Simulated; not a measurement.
Input file for the program:

Input:
```yaml
crystal:
  lattice:
    - [4.3743697006, 5.7749337373, 0.0]
    - [-4.3743697006, 5.7749337373, 0.0]
    - [-2.0529854079, 0.0, 4.4736720439]
  atoms:
    - { symbol: Hg, position: [0.2496485057, 0.5303271806, 0.519883819] }
    - { symbol: Hg, position: [0.7503514943, 0.4696728194, 0.480116181] }
    - { symbol: Hg, position: [0.5303271806, 0.2496485057, 0.980116181] }
    - { symbol: Hg, position: [0.4696728194, 0.7503514943, 0.019883819] }
    - { symbol: W, position: [0.9013716087, 0.9013716087, 0.75] }
    - { symbol: W, position: [0.0986283913, 0.0986283913, 0.25] }
    - { symbol: O, position: [0.9497940676, 0.6622703527, 0.7023760344] }
    - { symbol: O, position: [0.0502059324, 0.3377296473, 0.2976239656] }
    - { symbol: O, position: [0.6622703527, 0.9497940676, 0.7976239656] }
    - { symbol: O, position: [0.3377296473, 0.0502059324, 0.2023760344] }
    - { symbol: O, position: [0.0834699606, 0.8183052756, 0.1493614228] }
    - { symbol: O, position: [0.9165300394, 0.1816947244, 0.8506385772] }
    - { symbol: O, position: [0.8183052756, 0.0834699606, 0.3506385772] }
    - { symbol: O, position: [0.1816947244, 0.9165300394, 0.6493614228] }
kpoints:
  mp_grid: { grid: [4, 4, 6] }
hamiltonian:
  xc: r2scan
  dispersion: d4
  pseudopotentials: { kind: paw }
scf:
  occupations: { method: gaussian, width: 0.01 }
relax:
  f_tol: 0.01
  max_steps: 60
  cell: { stress_tol: 0.015 }
output: { eigenvalues: true }
```

Output (shortened):

```
Pseudopotential: Hg, paw, valence charge 20
Pseudopotential: W, paw, valence charge 14
Pseudopotential: O, paw, valence charge 6
Functional definition: r2SCAN
Crystal: 14 atoms, lattice volume = 226.025 Å³
Basis set: ecut = 500 eV, 5709 PW (Γ), exchange–correlation on 216×216×144 points (64 copies of the dense FFT grid, shifted against one another)
Bands: 94, of which v1, the nominal top of the filled ones, is band 78 counted from 1 (77 counted from 0)
Symmetry: 4 space group operations
Space group: C2/c (ITA 15), of the structure as read, at distance tolerance 6.1e-5 Å
k-points: 34 of 96
SCF iter   1: F=—  HF=-80655.798757 eV  |F-HF|=—  |Δ(HF+E_count)|=         —  Δρ=9.54e-3  dr2=2.20e-1  dr2_τ=7.99e-1  ethr=1.77e-3  ⟨swp⟩=6.3  Hψ=11694  notcnv=0  defer=120
preconditioner: auto → Resta (q_TF=auto, 2.565 Å⁻¹)
SCF iter   2: F=—  HF=-80655.918028 eV  |F-HF|=—  |Δ(HF+E_count)|=   1.19e-1  Δρ=5.07e-3  dr2=2.32e-2  dr2_τ=1.28e-2  ethr=1.41e-4  ⟨swp⟩=2.0  Hψ=5806  notcnv=0  defer=281
SCF iter   3: F=—  HF=-80655.920651 eV  |F-HF|=—  |Δ(HF+E_count)|=   2.62e-3  Δρ=2.36e-3  dr2=8.32e-3  dr2_τ=9.31e-4  ethr=1.49e-5  ⟨swp⟩=2.5  Hψ=4633  notcnv=0  defer=281
SCF iter   4: F=—  HF=-80655.921220 eV  |F-HF|=—  |Δ(HF+E_count)|=   5.70e-4  Δρ=7.61e-4  dr2=1.26e-3  dr2_τ=2.01e-4  ethr=5.34e-6  ⟨swp⟩=2.0  Hψ=4846  notcnv=0  defer=281
SCF iter   5: F=—  HF=-80655.921172 eV  |F-HF|=—  |Δ(HF+E_count)|=   4.88e-5  Δρ=2.51e-4  dr2=1.39e-4  dr2_τ=2.24e-5  ethr=8.05e-7  ⟨swp⟩=2.0  Hψ=4978  notcnv=0  defer=281
SCF iter   6: F=—  HF=-80655.921187 eV  |F-HF|=—  |Δ(HF+E_count)|=   1.52e-5  Δρ=9.24e-5  dr2=2.42e-5  dr2_τ=1.70e-6  ethr=8.92e-8  ⟨swp⟩=2.0  Hψ=4436  notcnv=0  defer=281
SCF iter   7: F=—  HF=-80655.921573 eV  |F-HF|=—  |Δ(HF+E_count)|=   3.86e-4  Δρ=2.37e-5  dr2=1.76e-6  dr2_τ=2.41e-7  ethr=1.55e-8  ⟨swp⟩=2.0  Hψ=4486  notcnv=0  defer=281
SCF iter   8: F=—  HF=-80655.921573 eV  |F-HF|=—  |Δ(HF+E_count)|=   4.82e-7  Δρ=7.05e-6  dr2=1.50e-7  dr2_τ=1.20e-8  ethr=1.13e-9  ⟨swp⟩=2.0  Hψ=4469  notcnv=0  defer=281
SCF iter   9: F=-80655.921573 eV  HF=-80655.921573 eV  |F-HF|=1.89e-10  |Δ(HF+E_count)|=   6.82e-8  Δρ=2.14e-6  dr2=1.17e-8  dr2_τ=7.74e-10  ethr=6.41e-11  ⟨swp⟩=10.8  Hψ=13469  notcnv=0
WARN: dispersion: an atom stands within reach of a switch of its C6 between two reference coordination numbers of its element …
SCF 1 converged in 9 iterations: F = -80655.921573 eV  dr2 = 1.17e-8
relax step   1: F+E_penalty+E_count = -80655.92157308 eV  Δ(F+E_penalty+E_count) = +0.000e0 eV  max|allowed force component| = 3.738e-3 eV/Å  Δτ_max = 0.0000 Å  P = +0.009 GPa  Ω = 226.025 Å³  (9 SCF iters, dr2 threshold 1.00e-7 eV, accepted)
Crystal: 14 atoms, lattice volume = 226.049 Å³
iter 1 solved again at ethr=2.31e-9 eV; its pass at ethr=3.10e-3 eV (dr2=3.61e-6 eV) is discarded
SCF iter   1: F=—  HF=-80655.921539 eV  |F-HF|=—  |Δ(HF+E_count)|=         —  Δρ=4.53e-5  dr2=3.63e-6  dr2_τ=7.24e-5  ethr=2.31e-9  ⟨swp⟩=2.2  Hψ=12010  notcnv=0
preconditioner: auto → Resta (q_TF=auto, 2.565 Å⁻¹)
SCF iter   2: F=—  HF=-80655.921563 eV  |F-HF|=—  |Δ(HF+E_count)|=   2.39e-5  Δρ=2.17e-5  dr2=6.07e-7  dr2_τ=1.39e-7  ethr=2.31e-9  ⟨swp⟩=2.0  Hψ=5848  notcnv=0
SCF iter   3: F=—  HF=-80655.921563 eV  |F-HF|=—  |Δ(HF+E_count)|=   4.14e-8  Δρ=1.03e-5  dr2=1.80e-7  dr2_τ=2.20e-8  ethr=3.89e-10  ⟨swp⟩=2.7  Hψ=4929  notcnv=0
SCF iter   4: F=—  HF=-80655.921563 eV  |F-HF|=—  |Δ(HF+E_count)|=   1.78e-8  Δρ=4.48e-6  dr2=3.94e-8  dr2_τ=7.03e-9  ethr=1.15e-10  ⟨swp⟩=2.4  Hψ=4916  notcnv=0
SCF iter   5: F=—  HF=-80655.921563 eV  |F-HF|=—  |Δ(HF+E_count)|=   1.15e-9  Δρ=1.10e-6  dr2=2.88e-9  dr2_τ=3.29e-10  ethr=2.53e-11  ⟨swp⟩=2.0  Hψ=5028  notcnv=0
SCF iter   6: F=—  HF=-80655.921563 eV  |F-HF|=—  |Δ(HF+E_count)|=  9.46e-10  Δρ=7.43e-7  dr2=1.34e-9  dr2_τ=1.88e-10  ethr=1.00e-12  ⟨swp⟩=5.1  Hψ=11461  notcnv=0
SCF iter   7: F=-80655.921563 eV  HF=-80655.921563 eV  |F-HF|=0.00e0  |Δ(HF+E_count)|=  8.73e-11  Δρ=2.32e-7  dr2=1.32e-10  dr2_τ=2.17e-11  ethr=1.00e-12  ⟨swp⟩=4.6  Hψ=9874  notcnv=0
WARN: dispersion: an atom stands within reach of a switch of its C6 between two reference coordination numbers of its element …
SCF 2 converged in 7 iterations: F = -80655.921563 eV  dr2 = 1.32e-10
relax step   2: F+E_penalty+E_count = -80655.92156279 eV  Δ(F+E_penalty+E_count) = +1.029e-5 eV  max|allowed force component| = 2.180e-3 eV/Å  Δτ_max = 0.0003 Å  P = -0.001 GPa  Ω = 226.049 Å³  energy of the carried Pulay correction = -1.395e-5 eV  (7 SCF …
Crystal: 14 atoms, lattice volume = 226.049 Å³
iter 1 solved again at ethr=1.72e-7 eV; its pass at ethr=3.10e-3 eV (dr2=2.69e-4 eV) is discarded
SCF iter   1: F=—  HF=-80655.921190 eV  |F-HF|=—  |Δ(HF+E_count)|=         —  Δρ=1.77e-5  dr2=1.46e-8  dr2_τ=1.09e-9  ethr=1.72e-7  ⟨swp⟩=4.2  Hψ=20021  notcnv=0
preconditioner: auto → Resta (q_TF=auto, 2.565 Å⁻¹)
SCF iter   2: F=—  HF=-80655.921575 eV  |F-HF|=—  |Δ(HF+E_count)|=   3.85e-4  Δρ=8.96e-6  dr2=4.97e-9  dr2_τ=9.70e-8  ethr=9.36e-12  ⟨swp⟩=4.0  Hψ=9429  notcnv=0
SCF iter   3: F=—  HF=-80655.921575 eV  |F-HF|=—  |Δ(HF+E_count)|=   1.84e-7  Δρ=3.36e-6  dr2=9.85e-10  dr2_τ=1.35e-8  ethr=3.19e-12  ⟨swp⟩=2.0  Hψ=5030  notcnv=0
SCF iter   4: F=—  HF=-80655.921575 eV  |F-HF|=—  |Δ(HF+E_count)|=   3.00e-8  Δρ=3.17e-7  dr2=5.23e-11  dr2_τ=1.22e-10  ethr=1.00e-12  ⟨swp⟩=2.0  Hψ=4896  notcnv=0
SCF iter   5: F=—  HF=-80655.921575 eV  |F-HF|=—  |Δ(HF+E_count)|=  2.91e-10  Δρ=8.45e-8  dr2=1.32e-11  dr2_τ=3.30e-12  ethr=1.00e-12  ⟨swp⟩=6.0  Hψ=14481  notcnv=0
SCF iter   6: F=-80655.921575 eV  HF=-80655.921575 eV  |F-HF|=0.00e0  |Δ(HF+E_count)|=  2.91e-11  Δρ=3.46e-8  dr2=1.65e-12  dr2_τ=2.83e-13  ethr=1.00e-12  ⟨swp⟩=6.0  Hψ=12292  notcnv=0
WARN: dispersion: an atom stands within reach of a switch of its C6 between two reference coordination numbers of its element …
SCF 3 converged in 6 iterations: F = -80655.921575 eV  dr2 = 1.65e-12
relax step   3: F+E_penalty+E_count = -80655.92157472 eV  Δ(F+E_penalty+E_count) = -1.193e-5 eV  max|allowed force component| = 2.182e-3 eV/Å  Δτ_max = 0.0000 Å  P = -0.001 GPa  Ω = 226.049 Å³  stress off target by 4.91e-3 GPa  SCF on the basis re-selected at …
basis re-selected at this cell: Δ(F+E_penalty+E_count) = -1.193e-5 eV, ΔP =  0.000 GPa vs the last step
the relaxation is at rest under the 4 symmetry operations that the run kept from its start: a minimum is not shown …
dispersion: the relaxed geometry stands within reach of a switch of an atom's C6, across which e_disp changes (each atom's share, over what another start of …
SCF converged after 6 iterations
Stability not checked: this state was not tested for a lower state beside it, because too few of the mixer's solves of this state at the end of the SCF gave a …
Free energy (F): -80655.921575 eV
Harris-Foulkes:  -80655.921575 eV  (|F-HF|=0.00e0)
Internal energy: -80655.921575 eV  (E = F + TS)
E sigma→0 (E₀):  -80655.921575 eV
Fermi energy:    9.922896 eV
--- Per-component energies (eV) ---
  E_band       = -2553.691826
  E_kinetic    = 4714.003699
  E_local      = -17439.289802  (includes V_loc(G=0)·N_el)
  E_nonlocal   = 679.876762
  E_hartree    = 7121.893497
  E_xc         = -1910.003268
  E_vxc        = -2512.248542  (∫ρ·V_xc dr)
  E_paw        = -58350.535579  (= ΣΔE_a)
  E_vpaw       = -2400.655428  (= ΣTr[D̂ρ^β])
  E_aug_tail   = 0.009566  (compensation charges beyond the density's cutoff)
  E_vtau       = 160.824907  (kinetic-family band-sum trace: ∫τ·v_τ [+ j·A + Jᵃ·Aᵃ] dr)
  E_ewald      = -15468.601558
  E_disp       = -1.247756  (pairwise vdW)
  E_core_change = -2.027136  (= ΣΔE_core)
  E_smearing   =  0.000000  (= −TS)
  E_closure    =  0.000000  (closes the sum)
  Σ components = -80655.921575   (vs F -80655.921575, Δ=0.00e0)
  [band-id]    e_kinetic+e_local+e_nonlocal+2·e_hartree+e_vxc+e_vpaw+e_augmentation_tail+e_vtau = -2553.691844   (vs E_band -2553.691826, Δ=-1.76e-5)
--- Forces (eV/Å), atoms counted from 1 ---
  atom   1  Hg    -0.00202664     0.00007256    -0.00180472
  atom   2  Hg     0.00202664    -0.00007256     0.00180472
  atom   3  Hg     0.00202664     0.00007256     0.00180472
  atom   4  Hg    -0.00202664    -0.00007256    -0.00180472
  atom   5  W      0.00000000    -0.00218157     0.00000000
  atom   6  W      0.00000000     0.00218157     0.00000000
  atom   7  O     -0.00046321     0.00166177    -0.00017071
  atom   8  O      0.00046321    -0.00166177     0.00017071
  atom   9  O      0.00046321     0.00166177     0.00017071
  atom  10  O     -0.00046321    -0.00166177    -0.00017071
  atom  11  O      0.00101665     0.00024522     0.00078708
  atom  12  O     -0.00101665    -0.00024522    -0.00078708
  atom  13  O     -0.00101665     0.00024522    -0.00078708
  atom  14  O      0.00101665    -0.00024522     0.00078708
  max |Σ_I F_I| component: 4.34e-19 eV/Å
--- Stress (GPa, compression-positive) ---
       -0.000028       0.000000       0.001461
        0.000000      -0.004914       0.000000
        0.001445       0.000000       0.002859
  P = ⅓ Tr σ = -0.0007 GPa (-0.007 kbar)
--- Band table (eV; the first three rows and the last of 34) ---
  k-point 0: bands = ["-106.8161", "-106.8160", "-106.8065", "-106.8064", "-67.7089", "-67.7042", "-54.8479", "-54.8478", "-54.6709", "-54.6702", "-54.6465", "-54.6440", "-54.6414", "-54.6379", "-54.6213", "-54.6210", "-54.6146", "-54.6135", "-31.4732", …
  k-point 1: bands = ["-106.8161", "-106.8160", "-106.8065", "-106.8064", "-67.7086", "-67.7045", "-54.8479", "-54.8478", "-54.6709", "-54.6703", "-54.6464", "-54.6444", "-54.6409", "-54.6380", "-54.6213", "-54.6211", "-54.6145", "-54.6136", "-31.4732", …
  k-point 2: bands = ["-106.8161", "-106.8160", "-106.8065", "-106.8065", "-67.7077", "-67.7054", "-54.8479", "-54.8478", "-54.6708", "-54.6704", "-54.6462", "-54.6451", "-54.6400", "-54.6384", "-54.6213", "-54.6211", "-54.6143", "-54.6137", "-31.4726", …
  k-point 33: bands = ["-106.8160", "-106.8160", "-106.8065", "-106.8065", "-67.7066", "-67.7066", "-54.8478", "-54.8478", "-54.6706", "-54.6706", "-54.6455", "-54.6455", "-54.6394", "-54.6394", "-54.6212", "-54.6212", "-54.6140", "-54.6140", "-31.4700", …
--- Relaxed structure (2 steps of the walk, 2 accepted, 1 SCFs on fresh bases) ---
  F+E_penalty+E_count = -80655.92157472 eV   max|allowed force component| = 2.182e-3 eV/Å   (the final SCF, on the basis selected at the relaxed cell)
  cell:  # Å, volume = 226.0490 Å³
    - [4.374346484972653, 5.775873740722041, 0.00013110502360800543]
    - [-4.374346484972653, 5.775873740722041, -0.00013110502360800554]
    - [-2.0528404310767057, 0.0, 4.473380504496639]
  atoms:
    - { symbol: Hg, position: [0.24966851335750523, 0.5303278377929854, 0.5199283420633033] }
    - { symbol: Hg, position: [0.7503314866424947, 0.4696721622070145, 0.48007165793669654] }
    - { symbol: Hg, position: [0.5303278377929853, 0.2496685133575053, 0.9800716579366964] }
    - { symbol: Hg, position: [0.46967216220701447, 0.7503314866424946, 0.01992834206330336] }
    - { symbol: W, position: [0.9013657148330207, 0.9013657148330205, 0.7499999999999999] }
    - { symbol: W, position: [0.09863428516697936, 0.09863428516697936, 0.24999999999999997] }
    - { symbol: O, position: [0.9497727227820449, 0.6622693046676549, 0.7024204167300001] }
    - { symbol: O, position: [0.05022727721795482, 0.3377306953323448, 0.2975795832699998] }
    - { symbol: O, position: [0.6622693046676549, 0.9497727227820448, 0.7975795832699996] }
    - { symbol: O, position: [0.3377306953323448, 0.050227277217954856, 0.20242041673000022] }
    - { symbol: O, position: [0.08345664107649586, 0.8183205949484308, 0.14939426882357748] }
    - { symbol: O, position: [0.916543358923504, 0.18167940505156915, 0.8506057311764222] }
    - { symbol: O, position: [0.8183205949484308, 0.08345664107649592, 0.35060573117642246] }
    - { symbol: O, position: [0.1816794050515691, 0.9165433589235041, 0.6493942688235775] }
```

Cost: very roughly 6 core-minutes on shared cores.

The workflow started from a Materials Project entry (that database holds measured and hypothetical structures alike); the Crystallography Open Database copy checked does not list it. Whether it is the stable phase at ambient conditions was not checked. The cell was relaxed with r²SCAN+D4 under the symmetry of its start; whether a distortion lowers the energy is not shown. The run is not spin-polarised. No Hubbard U is applied. Scalar-relativistic: spin–orbit coupling is off unless named, which matters more the heavier the elements.

Potentials: the later of the program's two PAW sets.

The program is a plane-wave DFT code.
